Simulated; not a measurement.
Input file for the unnamed code:

Unnamed-code input:
```yaml
crystal:
  lattice:
    - [-1.6235982589, 1.6235982589, 1.6235982589]
    - [1.6235982589, -1.6235982589, 1.6235982589]
    - [1.6235982589, 1.6235982589, -1.6235982589]
  atoms:
    - { symbol: Nb, position: [0.0, 0.0, 0.0] }
kpoints:
  mp_grid: { grid: [18, 18, 18] }
basis: { xc_grid: 2 }
hamiltonian:
  xc: lda
  pseudopotentials: { paw: { folder: ./paw }, kind: paw }
scf:
  occupations: { method: gaussian, width: 0.1 }
relax:
  f_tol: 0.002
  max_steps: 60
  cell: { stress_tol: 0.015 }
output: { eigenvalues: true }
```

Output (shortened):

```
Relaxation: its limit of steps is 60 (relax.max_steps)
Pseudopotentials: kind: paw
Pseudopotential: Nb, paw, valence charge 13
Functional definition: SPW92
Crystal: 1 atoms, lattice volume = 17.120 Å³
Basis set: ecut = 420 eV, 321 PW (Γ), exchange–correlation on 40×40×40 points (8 copies of the dense FFT grid, shifted against one another)
Bands: 11, of which v1, the nominal top of the filled ones, is band 7 counted from 1 (6 counted from 0)
Symmetry: 48 space group operations
Space group: Im-3m (ITA 229), of the structure as read, at distance tolerance 2.6e-5 Å
k-points: 195 of 5832
PAW frozen core: Nb, regenerated for the run's functional, and the local potential with it
Initial density: superposition of atomic densities (chi_scale 0.1, normalization cell)
Initial wavefunctions: pseudopotential atomic-orbital guess
Eigensolver: davidson
Functional: x = slater, c = lda
SCF iter   1: F=—  HF=-4443.098139 eV  |F-HF|=—  |Δ(HF+E_count)|=         —  Δρ=7.99e-2  dr2=1.13e0  ethr=3.10e-3  ⟨swp⟩=5.0  Hψ=11608  notcnv=0
all-band conjugate gradients solve this SCF's bands
preconditioner: auto → none
SCF iter   2: F=—  HF=-4442.640479 eV  |F-HF|=—  |Δ(HF+E_count)|=   4.58e-1  Δρ=2.65e-2  dr2=4.92e-2  ethr=3.10e-3  ⟨swp⟩=2.6  Hψ=5579  notcnv=0  defer=62
SCF iter   3: F=—  HF=-4442.627298 eV  |F-HF|=—  |Δ(HF+E_count)|=   1.32e-2  Δρ=9.28e-3  dr2=5.18e-3  ethr=3.78e-4  ⟨swp⟩=1.0  Hψ=2084  notcnv=0  defer=62
SCF iter   4: F=—  HF=-4442.626170 eV  |F-HF|=—  |Δ(HF+E_count)|=   1.13e-3  Δρ=3.64e-4  dr2=8.29e-6  ethr=3.99e-5  ⟨swp⟩=1.9  Hψ=3040  notcnv=0  defer=62
SCF iter   5: F=—  HF=-4442.626172 eV  |F-HF|=—  |Δ(HF+E_count)|=   2.41e-6  Δρ=1.62e-5  dr2=1.50e-8  ethr=7.69e-10  ⟨swp⟩=5.6  Hψ=11797  notcnv=0
SCF iter   6: F=-4442.626172 eV  HF=-4442.626172 eV  |F-HF|=4.55e-12  |Δ(HF+E_count)|=   1.15e-8  Δρ=1.83e-6  dr2=2.09e-10  ethr=1.15e-10  ⟨swp⟩=2.0  Hψ=6268  notcnv=0
SCF 1 converged in 6 iterations: F = -4442.626172 eV  dr2 = 2.09e-10
relax step   1: F+E_penalty+E_count = -4442.62617202 eV  Δ(F+E_penalty+E_count) = +0.000e0 eV  max|allowed force component| = 0.000e0 eV/Å  Δτ_max = 0.0000 Å  P = +0.069 GPa  Ω = 17.120 Å³  (6 SCF iters, dr2 threshold 1.00e-7 eV, accepted)
density extrapolation: transplant  |δρ|_rms = 5.763e-2 e/Å³  SAD shift = 1.101e-3 e/Å³
Crystal: 1 atoms, lattice volume = 17.139 Å³
Initial density: handed on by an earlier stage of this run
Initial wavefunctions: those handed on with the density
iter 1 solved again at ethr=1.24e-9 eV; its pass at ethr=3.10e-3 eV (dr2=1.62e-7 eV) is discarded
SCF iter   1: F=—  HF=-4442.626167 eV  |F-HF|=—  |Δ(HF+E_count)|=         —  Δρ=4.59e-5  dr2=1.66e-7  ethr=1.24e-9  ⟨swp⟩=2.0  Hψ=14594  notcnv=0
preconditioner: auto → none
SCF iter   2: F=—  HF=-4442.626167 eV  |F-HF|=—  |Δ(HF+E_count)|=   5.48e-9  Δρ=1.81e-5  dr2=1.92e-8  ethr=1.24e-9  ⟨swp⟩=2.9  Hψ=3350  notcnv=0
SCF iter   3: F=-4442.626167 eV  HF=-4442.626167 eV  |F-HF|=4.18e-10  |Δ(HF+E_count)|=   1.18e-8  Δρ=4.37e-6  dr2=1.24e-9  ethr=9.15e-11  ⟨swp⟩=3.1  Hψ=5485  notcnv=0
SCF 2 converged in 3 iterations: F = -4442.626167 eV  dr2 = 1.24e-9
relax step   2: F+E_penalty+E_count = -4442.62616687 eV  Δ(F+E_penalty+E_count) = +5.153e-6 eV  max|allowed force component| = 0.000e0 eV/Å  Δτ_max = 0.0000 Å  P = -0.140 GPa  Ω = 17.139 Å³  energy of the carried Pulay correction = -8.708e-7 eV  (3 SCF iters, dr2 threshold 1.19e-8 eV, rejected (line search))
density extrapolation: transplant  |δρ|_rms = 5.762e-2 e/Å³  SAD shift = 7.383e-4 e/Å³
Crystal: 1 atoms, lattice volume = 17.126 Å³
iter 1 solved again at ethr=4.53e-10 eV; its pass at ethr=3.10e-3 eV (dr2=5.89e-8 eV) is discarded
SCF iter   1: F=—  HF=-4442.626173 eV  |F-HF|=—  |Δ(HF+E_count)|=         —  Δρ=2.72e-5  dr2=6.06e-8  ethr=4.53e-10  ⟨swp⟩=2.0  Hψ=14595  notcnv=0
preconditioner: auto → none
SCF iter   2: F=—  HF=-4442.626173 eV  |F-HF|=—  |Δ(HF+E_count)|=  2.64e-11  Δρ=1.05e-5  dr2=6.45e-9  ethr=4.53e-10  ⟨swp⟩=2.9  Hψ=3375  notcnv=0
SCF iter   3: F=—  HF=-4442.626173 eV  |F-HF|=—  |Δ(HF+E_count)|=   3.91e-9  Δρ=2.62e-6  dr2=4.37e-10  ethr=4.96e-11  ⟨swp⟩=1.0  Hψ=2145  notcnv=0
SCF iter   4: F=—  HF=-4442.626173 eV  |F-HF|=—  |Δ(HF+E_count)|=  2.21e-10  Δρ=1.77e-7  dr2=1.27e-12  ethr=3.37e-12  ⟨swp⟩=2.0  Hψ=3372  notcnv=0
SCF iter   5: F=-4442.626173 eV  HF=-4442.626173 eV  |F-HF|=1.82e-12  |Δ(HF+E_count)|=  1.82e-12  Δρ=2.07e-8  dr2=2.04e-14  ethr=1.00e-12  ⟨swp⟩=4.0  Hψ=6740  notcnv=0
SCF 3 converged in 5 iterations: F = -4442.626173 eV  dr2 = 2.04e-14
relax step   3: F+E_penalty+E_count = -4442.62617309 eV  Δ(F+E_penalty+E_count) = -1.070e-6 eV  max|allowed force component| = 0.000e0 eV/Å  Δτ_max = 0.0000 Å  P =  0.000 GPa  Ω = 17.126 Å³  energy of the carried Pulay correction = -2.866e-7 eV  (5 SCF iters, accepted)
Crystal: 1 atoms, lattice volume = 17.126 Å³
Initial wavefunctions: pseudopotential atomic-orbital guess (no wavefunctions were taken with the density)
iter 1 solved again at ethr=2.44e-8 eV; its pass at ethr=3.10e-3 eV (dr2=3.17e-6 eV) is discarded
SCF iter   1: F=—  HF=-4442.626173 eV  |F-HF|=—  |Δ(HF+E_count)|=         —  Δρ=9.60e-8  dr2=7.18e-13  ethr=2.44e-8  ⟨swp⟩=3.0  Hψ=18520  notcnv=0
preconditioner: auto → none
SCF iter   2: F=—  HF=-4442.626173 eV  |F-HF|=—  |Δ(HF+E_count)|=   1.01e-7  Δρ=9.34e-8  dr2=4.07e-13  ethr=1.00e-12  ⟨swp⟩=7.5  Hψ=11404  notcnv=0
SCF iter   3: F=-4442.626173 eV  HF=-4442.626173 eV  |F-HF|=0.00e0  |Δ(HF+E_count)|=  9.09e-13  Δρ=6.78e-8  dr2=1.31e-13  ethr=1.00e-12  ⟨swp⟩=3.0  Hψ=6732  notcnv=0
SCF 4 converged in 3 iterations: F = -4442.626173 eV  dr2 = 1.31e-13
relax step   4: F+E_penalty+E_count = -4442.62617327 eV  Δ(F+E_penalty+E_count) = -1.739e-7 eV  max|allowed force component| = 0.000e0 eV/Å  Δτ_max = 0.0000 Å  P =  0.000 GPa  Ω = 17.126 Å³  stress off target by 1.30e-5 GPa  SCF on the basis re-selected at this cell (its energy is not comparable with the rows above)  (3 SCF iters)
basis re-selected at this cell: Δ(F+E_penalty+E_count) = -1.739e-7 eV, ΔP = +0.000 GPa vs the last step
SCF converged after 3 iterations
Stability not checked (too_few_readings)
Free energy (F): -4442.626173 eV
Harris-Foulkes:  -4442.626173 eV  (|F-HF|=0.00e0)
Internal energy: -4442.618522 eV  (E = F + TS)
E sigma→0 (E₀):  -4442.622348 eV
Entropy (-TS):   -0.007651 eV (-7.651 meV/atom)
Fermi energy:    18.576245 eV
--- Per-component energies (eV) ---
  E_band       = -56.029307
  E_kinetic    = 375.833688
  E_local      = -622.454889  (includes V_loc(G=0)·N_el)
  E_nonlocal   = 99.766035
  E_hartree    = 206.813483
  E_xc         = -165.481738
  E_vxc        = -201.362344  (∫ρ·V_xc dr)
  E_paw        = -2974.016258  (= ΣΔE_a)
  E_vpaw       = -121.438798  (= ΣTr[D̂ρ^β])
  E_aug_tail   = 0.000040  (compensation charges beyond the density's cutoff)
  E_ewald      = -1363.504577
  E_core_change = 0.425694  (= ΣΔE_core)
  E_smearing   = -0.007651  (= −TS)
  E_closure    = 0.000000  (closes the sum)
  Σ components = -4442.626173   (vs F -4442.626173, Δ=0.00e0)
  [band-id]    e_kinetic+e_local+e_nonlocal+2·e_hartree+e_vxc+e_vpaw+e_augmentation_tail = -56.029301   (vs E_band -56.029307, Δ=6.19e-6)
--- Forces (eV/Å), atoms counted from 1 ---
  atom   1  Nb     0.00000000     0.00000000     0.00000000
  max |Σ_I F_I| component: 0.0 eV/Å
--- Stress (GPa, compression-positive) ---
       -0.000013       0.000000       0.000000
        0.000000      -0.000013       0.000000
        0.000000       0.000000      -0.000013
  P = ⅓ Tr σ =  0.0000 GPa ( 0.000 kbar)
  The stress holds the Pulay correction. Without it, at fixed plane waves, as pw.x and ABINIT print it: P = -0.0073 GPa
  The stress includes an estimate of the error left by incomplete SCF convergence (largest component  0.0000 GPa; it does not cover the PAW one-centre terms).
--- Band table (eV; the first three rows and the last of 195) ---
  k-point 0: bands = ["-35.5804", "-10.8122", "-10.8122", "-10.8122", "12.5779", "18.9016", "18.9016", "18.9016", "21.9750", "21.9750", "32.8761"]
  k-point 1: bands = ["-35.5715", "-10.8648", "-10.8280", "-10.8127", "12.7141", "18.8163", "18.8828", "19.0329", "21.8386", "21.9745", "32.9920"]
  k-point 2: bands = ["-35.5457", "-11.0146", "-10.8732", "-10.8141", "13.1023", "18.5810", "18.8023", "19.4215", "21.5499", "21.9804", "33.2832"]
  k-point 194: bands = ["-35.0641", "-11.9000", "-11.9000", "-11.9000", "14.5408", "14.5408", "24.5525", "24.5525", "24.5525", "28.0742", "28.0742"]
  band table: 11 of 11 bands, residual norms ≤ 1.0e-3 eV
--- Relaxed structure (3 steps of the walk, 2 accepted, 1 SCFs on fresh bases) ---
  F+E_penalty+E_count = -4442.62617327 eV   max|allowed force component| = 0.000e0 eV/Å   (the final SCF, on the basis selected at the relaxed cell)
to start a new deck from the relaxed geometry:
  cell:  # Å, volume = 17.1260 Å³
    - [-1.6237973506811054, 1.6237973506811054, 1.6237973506811054]
    - [1.6237973506811054, -1.6237973506811054, 1.6237973506811054]
    - [1.6237973506811054, 1.6237973506811054, -1.6237973506811054]
  atoms:
    - { symbol: Nb, position: [0.0, 0.0, 0.0] }
```

Cost: around 7 core-seconds (rough) on shared cores.

The cell was relaxed with LDA under the symmetry of its start. No spin polarisation was allowed. Spin–orbit coupling is left out wherever it is not named.

Potentials: the earlier of the program's two PAW sets. The files were generated under PBE; for other functionals the program regenerates the frozen cores, and for LDA and PBEsol the local potential too.

The unnamed code is a plane-wave DFT program.
